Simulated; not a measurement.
AlRh:
```yaml
crystal:
  lattice:
    - [2.97153, 0.00000, 0.00000]
    - [0.00000, 2.97153, 0.00000]
    - [0.00000, 0.00000, 2.97153]
  atoms:
    - { symbol: Al, position: [0.50000, 0.50000, 0.50000] }
    - { symbol: Rh, position: [0.00000, 0.00000, 0.00000] }
```

Relaxed with PBEsol. Special points in fractions of this cell's reciprocal vectors: Γ (0.000, 0.000, 0.000); X (0.000, 0.500, 0.000); M (0.500, 0.500, 0.000); R (0.500, 0.500, 0.500).

Problem. List the band energies nearest the Fermi level at these points for PBEsol (plane waves, PAW).

Solution. In eV from the Fermi level; about four levels below and three above (degenerate sets whole), none deeper than 8.9 eV; points with the same levels are listed once.

```tsv
k	below	above
Γ	-5.05 -5.05 -1.73 -1.73 -1.73	5.05 5.05 5.05
X	-4.35 -3.25 -3.25 -1.52	0.28 6.61 9.92 9.92
M	-2.89 -2.89 -2.57 -2.57 -0.55	3.46 4.46 9.86
R	-5.96 -5.96 -5.96 -0.48 -0.48	1.81 2.81 2.81 2.81
```

Space group Pm-3m (CsCl type). A made-up cell: these elements were put on the sites of a structure type; the Crystallography Open Database copy checked does not list it. Its standing as an ambient phase is unchecked. The cell was relaxed with PBEsol under the symmetry of its start; of distortions, only those at the zone centre were tested. The run is not spin-polarised. Scalar-relativistic: spin–orbit coupling is off unless named, which matters more the heavier the elements.

Potentials: the earlier of the program's two PAW sets. The files were generated under PBE; for other functionals the program regenerates the frozen cores, and for LDA and PBEsol the local potential too.
